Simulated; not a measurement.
La2Gd6LuSc2Al24Bi: frames of a relaxation, 1 Lu, 1 Bi, 2 La, 2 Sc on the 6 sites of Lu, cell and atoms relaxed

Computed with a plane-wave PAW code (scalar-relativistic, PAW set soft_2): PBE, collinear spin, 420 eV cutoff, k-mesh 4×4×4.

Positions in Å and forces in eV/Å; free energies count from the last frame, each frame in a plane-wave basis chosen at its own cell.

```
36
Lattice="-7.900 3.950 3.950 -3.950 7.900 -3.950 -7.900 -3.950 -3.950" Properties=species:S:1:pos:R:3:forces:R:3 pbc="T T T" step=1 dE=0.506eV
Al   -4.948    0.942   -0.977    0.127    0.314    0.071
Al  -12.865    4.939   -4.920    0.061   -0.383   -0.267
Al  -12.882    0.991   -1.007    0.170   -0.356   -0.069
Al   -8.916    4.934   -1.000    0.158    0.272    0.329
Al   -8.927    0.970   -4.946    0.006   -0.206   -0.141
Al  -12.849    8.862   -1.022    0.151    0.324    0.245
Al   -8.871    6.889   -2.952   -0.080    0.268    0.239
Al  -12.855    2.968   -2.971    0.019   -0.187   -0.260
Al  -16.748    6.925   -2.955   -0.453   -0.388   -0.245
Al   -8.887    2.933    1.010    0.145    0.340   -0.069
Al   -8.884   -0.965   -2.977   -0.237   -0.184   -0.158
Al   -4.952    2.995   -2.979    0.228   -0.132    0.369
Al   -6.914    8.834   -2.985    0.057    0.256    0.199
Al  -10.849    4.953   -2.974   -0.193   -0.093    0.015
Al  -14.846    8.861   -2.993    0.191    0.195    0.011
Al   -6.957    4.989    0.982    0.095   -0.230   -0.181
Al   -6.884    0.962   -2.988   -0.075    0.049    0.120
Al  -10.831    8.878    1.014   -0.266   -0.012   -0.195
Al   -6.914    6.907   -4.925    0.268    0.069   -0.125
Al  -10.852    2.933   -4.925   -0.348   -0.114   -0.260
Al  -14.796    6.864   -4.927   -0.469    0.070   -0.248
Al   -6.909    2.970   -1.002    0.257   -0.013    0.297
Al  -14.820    2.959   -1.001   -0.241    0.079   -0.079
Al  -10.886    6.942   -1.021    0.217    0.018    0.370
Gd   -5.938   -1.989   -1.987    0.249   -0.366    0.248
Gd   -5.955    5.928   -1.960    0.120   -0.208   -0.139
Gd   -5.950    1.964    1.972    0.378    0.167    0.037
Gd   -9.868    2.001   -1.992    0.063   -0.094   -0.385
Gd   -9.860    5.934    1.994   -0.116    0.108   -0.075
Gd  -13.807    5.889   -2.026   -0.656    0.232    0.421
La  -11.888    7.870   -3.945    0.290    0.287   -0.131
Sc  -15.798    3.937   -3.964   -0.121    0.037    0.023
Lu    0.014    0.015   -0.011   -0.087   -0.181    0.074
La  -11.846    3.940   -0.003    0.082    0.105    0.062
Sc   -3.947    3.930   -0.009   -0.037    0.049    0.016
Bi   -7.890    3.949   -3.927    0.045   -0.092   -0.116
```

```
36
Lattice="-7.895 3.949 3.948 -3.948 7.898 -3.949 -7.914 -3.967 -3.968" Properties=species:S:1:pos:R:3:forces:R:3 pbc="T T T" step=5 dE=0.000eV
Al   -4.894    0.985   -0.948    0.000    0.001   -0.002
Al  -12.881    4.871   -4.970   -0.005   -0.003    0.000
Al  -12.854    0.937   -1.038    0.001    0.000   -0.002
Al   -8.887    5.002   -0.943   -0.001   -0.001    0.003
Al   -8.975    0.892   -5.020   -0.002    0.007    0.000
Al  -12.803    8.932   -1.003    0.002   -0.002   -0.002
Al   -8.886    6.954   -2.893    0.000   -0.001    0.000
Al  -12.877    2.916   -3.028   -0.002    0.003   -0.001
Al  -16.856    6.825   -3.052   -0.005   -0.002    0.000
Al   -8.843    2.999    0.975   -0.001    0.000    0.000
Al   -8.922   -1.023   -3.013   -0.003    0.002   -0.001
Al   -4.903    2.948   -2.904    0.001    0.001   -0.001
Al   -6.905    8.870   -2.947    0.000    0.002    0.001
Al  -10.906    4.939   -2.956    0.003   -0.005   -0.003
Al  -14.797    8.884   -3.018    0.000   -0.002   -0.002
Al   -6.896    4.949    0.965   -0.003    0.004   -0.001
Al   -6.904    0.932   -2.962   -0.002    0.001   -0.003
Al  -10.904    8.862    0.971   -0.003    0.002   -0.002
Al   -6.854    6.948   -4.941    0.002    0.001   -0.001
Al  -10.966    2.864   -5.019   -0.005   -0.004   -0.006
Al  -14.853    6.868   -4.976    0.000    0.001   -0.002
Al   -6.844    2.957   -0.945    0.003    0.000    0.002
Al  -14.854    2.933   -1.036    0.000   -0.002    0.000
Al  -10.867    6.939   -0.957   -0.001    0.004    0.000
Gd   -5.875   -2.088   -1.931    0.006   -0.001    0.008
Gd   -5.977    5.879   -2.005    0.012    0.008    0.002
Gd   -5.892    1.987    1.968   -0.008    0.000    0.009
Gd   -9.840    2.002   -2.093   -0.001   -0.004    0.000
Gd   -9.861    5.937    1.985   -0.006    0.003   -0.010
Gd  -13.937    5.939   -1.960   -0.007   -0.001   -0.003
La  -11.853    7.881   -3.969   -0.004   -0.001    0.000
Sc  -15.828    3.930   -3.971    0.001   -0.003    0.001
Lu    0.001   -0.003    0.000    0.008   -0.025    0.008
La  -11.855    3.928   -0.016    0.000    0.005   -0.001
Sc   -3.948    3.954   -0.018    0.004    0.003   -0.006
Bi   -7.881    3.928   -3.948    0.016    0.010    0.011
```

Caveats: Gd without a U keeps its half-filled shell, but its 4f levels lie too near the Fermi level; open f or d shells may hold a state above the lowest.

The PBE cell relaxation behind this (36 atoms in its input) took 15 min (wall time) on 8 threads of Intel Xeon 6975P-C (Granite Rapids), with a peak memory of 10 GiB. The command was `dft run input.yaml --threads 8 --pin off --max-ram 14336MiB --backend cpu --events-out ev --progress --plain --runs-dir out`. The host was shared, so the time is rough. The program was a development build.
